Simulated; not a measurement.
Given:

ZnO:
```
CELL_PARAMETERS angstrom
      3.23502     0.00000     0.00000
     -1.61751     2.80161     0.00000
      0.00000     0.00000     5.21142
ATOMIC_POSITIONS crystal
  Zn 0.66667 0.33333 0.50033
  Zn 0.33333 0.66667 0.00033
  O  0.66667 0.33333 0.87998
  O  0.33333 0.66667 0.37998
```

This is the r²SCAN-relaxed structure.

**Question.** All from the unnamed program at the r²SCAN level (PAW), unless another level is named. Predict the static dielectric constant ε0 (ions relaxed, cell fixed).

**Answer.** 8.87 (xx = yy), 9.75 (zz).

**Question.** And the largest static χ(2) component?

**Answer.** 47 pm/V.

**Question.** What about the Bader charges?

**Answer.** Zn +1.29, O -1.29 e.

Space group P6_3mc (wurtzite). Symmetry was held in the r²SCAN relaxation; of distortions, only those at the zone centre were tested.

Potentials: the earlier of the program's two PAW sets. The files were generated under PBE; for other functionals the program regenerates the frozen cores, and for LDA and PBEsol the local potential too.
